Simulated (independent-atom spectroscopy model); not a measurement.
Simulated ion backscattering from a thin film (Rutherford cross sections with L'Ecuyer screening, mean atomic weights, no energy loss or resonances); ideal resolution, and atoms about as light as the ion give no peak. Conditions: 1.5 MeV ⁴He ions, scattering angle 165°.

Task: Which composition gives this spectrum?

```
energy (keV)  relative intensity
         853                 5.6
        1131               100.0
        1365                68.1
```

In this model the signal per atom, relative to the largest, is 0.0415 for the peak at 853, 0.147 for the peak at 1131, 1.00 for the peak at 1365.

A. ErFe₁₀Si₂
B. Er₃Fe₂Si₃
C. Er₃FeSi₃
D. Er₂FeSi₄

Result: A. Assignments: 853 Si, 1131 Fe, 1365 Er. Intensity over signal per atom gives Si 5.6/0.0415 ≈ 140, Fe 100.0/0.147 ≈ 680, Er 68.1/1.00 ≈ 68, in the ratio 2 : 10 : 1.
